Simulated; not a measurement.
## K$_{2}$GaAgF$_{6}$: zone-centre modes

Computed with DFT PBE, scalar-relativistic, plane waves, PAW. Settings: plane waves to 420 eV, k-mesh 6×6×6 (Γ-centred), Gaussian smearing 0.05 eV. No spin polarisation.

Zero of the scan (relaxed at this level; it needn't be the usual structure):

```
K Ga Ag F
1.0
     0.00000    4.34258    4.34258
     4.34258    0.00000    4.34258
     4.34258    4.34258    0.00000
K Ga Ag F
2 1 1 6
Direct
  0.25000 0.25000 0.25000
  0.75000 0.75000 0.75000
  0.00000 0.00000 0.00000
  0.50000 0.50000 0.50000
  0.22152 0.22152 0.77848
  0.22152 0.77848 0.77848
  0.77848 0.77848 0.22152
  0.22152 0.77848 0.22152
  0.77848 0.22152 0.77848
  0.77848 0.22152 0.22152
```

Harmonic modes by finite displacements of 0.02 Å, without the LO–TO term.

(1) At this geometry, is the structure stable against these modes?

(2) List the wavenumbers in cm⁻¹.

Results:

(1) No: 3 modes are unstable, the strongest at 79i cm⁻¹.

(2) 79i, 79i, 79i, 0, 0, 0, 57, 57, 57, 75, 75, 75, 107, 107, 107, 128, 128, 128, 237, 237, 237, 257, 257, 257, 323, 323, 447, 447, 447, 513.

Cost: 1 run of about 5.7 core-minutes, on Intel Xeon Processor @ 2.50GHz (Skylake/Cascade Lake) (shared hosts).